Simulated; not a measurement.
Polymorphs of ZrO$_{2}$, each relaxed with PBEsol in a plane-wave PAW code:

A: Pbca, a = 5.071 Å, b = 10.044 Å, c = 5.249 Å, α = β = γ = 90.00°

B: P4_2/nmc
a = b = 3.5845 Å, c = 5.1788 Å, α = β = γ = 90.00°

| atom | site | symmetry | x | y | z |
|---|---|---|---|---|---|
| Zr | 2a | -4m2 | 0.0000 | 0.0000 | 0.0000 |
| O | 4d | 2mm. | 0.5000 | 0.0000 | 0.2011 |

C: P2_1/c
a = 5.128 Å, b = 5.212 Å, c = 5.296 Å, α = 90.00°, β = 99.60°, γ = 90.00°

```json
[
 {"atom": "Zr", "site": "4e", "symmetry": "1", "x": "0.2772", "y": "0.0433", "z": "0.2095"},
 {"atom": "O", "site": "4e", "symmetry": "1", "x": "0.0700", "y": "0.3366", "z": "0.3413"},
 {"atom": "O", "site": "4e", "symmetry": "1", "x": "0.5514", "y": "0.2577", "z": "0.0205"}
]
```

Q: Rank these by energy per atom at 0 K (lowest first), as PBEsol gives it.

A: C (+0 meV/atom), A (+14 meV/atom), B (+26 meV/atom)

Q: Give each one's gap.

A: A 3.74 eV; B 4.00 eV; C 3.60 eV.

Not the usual ambient phase: A; B. All cells were relaxed under the symmetry of their starts (and spin orders); stability against distortions was not tested throughout. Named crystals with no word on spin ran without spin polarisation. Scalar-relativistic: spin–orbit coupling is off unless named, which matters more the heavier the elements.

Energies hold the estimated change up to a 700 eV cutoff; steps of a few meV lie near the error of the meshes.

Potentials: the earlier of the program's two PAW sets. The files were generated under PBE; for other functionals the program regenerates the frozen cores, and for LDA and PBEsol the local potential too.
